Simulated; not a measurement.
Cr2CF2:
```
CELL_PARAMETERS angstrom
      3.03911     0.00000     0.00000
     -1.51956     2.63195     0.00000
      0.00000     0.00000    35.00000
ATOMIC_POSITIONS crystal
  F  0.33333 0.66667 0.43682
  Cr 0.66667 0.33333 0.47124
  C  0.00000 0.00000 0.50000
  Cr 0.33333 0.66667 0.52876
  F  0.66667 0.33333 0.56318
```
The run is spin-polarised; directions of the spins, atom by atom: 0 ↓ 0 ↑ 0.
The layer is periodic in x and y and isolated along z.

Relaxed with PBE. Independent particles, no excitons; A = (ω/c) L ε₂ for a thin sheet at normal incidence, 0.1 eV broadening, 12 × 12 × 1 k-mesh. Convergence with the mesh is not shown, so small wiggles between neighbouring energies may come from it.

**Question.** Tabulate the absorbance from PBE (plane waves, PAW).

**Answer.** 

| E (eV) | A xx (%) |
|---|---|
| 0.2 | 0.0 |
| 0.4 | 0.0 |
| 0.6 | 0.0 |
| 0.8 | 0.0 |
| 1.0 | 0.0 |
| 1.2 | 2.3 |
| 1.4 | 8.6 |
| 1.6 | 8.8 |
| 1.8 | 9.0 |
| 2.0 | 10.6 |
| 2.2 | 7.4 |
| 2.4 | 9.2 |
| 2.6 | 12.8 |
| 2.8 | 10.8 |
| 3.0 | 9.0 |
| 3.2 | 8.2 |
| 3.4 | 7.7 |
| 3.6 | 2.4 |
| 3.8 | 3.8 |
| 4.0 | 9.9 |
| 4.2 | 13.4 |
| 4.4 | 12.8 |
| 4.6 | 15.9 |
| 4.8 | 13.3 |
| 5.0 | 10.4 |
| 5.2 | 9.6 |
| 5.4 | 10.7 |
| 5.6 | 14.3 |
| 5.8 | 10.8 |
| 6.0 | 7.6 |
| 6.2 | 8.5 |
| 6.4 | 8.4 |
| 6.6 | 8.0 |
| 6.8 | 9.9 |
| 7.0 | 8.9 |
| 7.2 | 10.7 |
| 7.4 | 7.7 |
| 7.6 | 8.9 |
| 7.8 | 7.9 |
| 8.0 | 8.2 |

Space group P-3m1 (M2XT2 MXene (fcc sites)-type). The layer was typed in or built on a layer type; whether it exists free-standing was not checked. Symmetry was held in the PBE relaxation, as lowered by the spin order; whether a distortion lowers the energy is not shown. Magnetic state: antiferromagnetic, chosen from 4 collinear starts compared on coarse meshes (ties went to the first, and starts can fall back to one state), not a proven ground state. No Hubbard U is applied.

Potentials: the later of the program's two PAW sets.
